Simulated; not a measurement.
Interlayer sliding in a free bilayer taken from bulk MoS2 (2H-MoS2 type, space group P6_3/mmc): the upper half of the atoms below is shifted in the plane.

```xyz
6
Lattice="3.1494 0.0000 0.0000 1.5747 2.7275 0.0000 0.0000 0.0000 24.1774" Properties=species:S:1:pos:R:3 pbc="T T T"
S      1.5747     0.9092     7.4902
Mo     3.1494     1.8183     9.0585
S      1.5747     0.9092    10.6254
S      3.1494     1.8183    13.5520
Mo     1.5747     0.9092    15.1188
S      3.1494     1.8183    16.6872
```

In-plane vectors a = (3.149, 0.000) Å, b = (1.575, 2.727) Å, area 8.59 Å². The shift is s times the vector a + b (length 5.455 Å), so s = 1 restores the start. Atoms relax along the normal only. γ = [E(shift) − E(0)] / area.

These are PBE-D3(BJ) (plane waves to 420 eV, PAW, scalar-relativistic) values and carry that method's errors. k mesh 12×12×1 (Γ-centred), Fermi-Dirac smearing 0.05 eV. Energies are extrapolated to zero smearing. MoS2 is run without spin polarisation. MoS2 was relaxed with its symmetry unable to fall. The PAW data are the program's earlier set. γ is measured from zero shift.

```
s      γ (mJ/m²)
-----  ---------
0.000          0
0.083         23
0.167         48
0.250         47
0.333         35
0.417         61
0.500        113
0.583        150
0.667        162
0.750        149
0.833        106
0.917         37
```

**Question.** Does γ have a local minimum between the ends of the line, and at which s?

**Answer.** s = 0.333.

**Question.** Which barrier is met on the easier way from s = 0 (or 1) to s = 0.333?

**Answer.** 48 mJ/m².

**Question.** By a periodic cubic spline through the points, what shear stress does the steepest rise of γ from s = 0 correspond to?

**Answer.** 0.75 GPa. A slope of 1 mJ/m² per Å is 0.01 GPa.

(The slope of γ gives the shear force per area between the displaced halves; near zero shift its curvature is an elastic stiffness.)
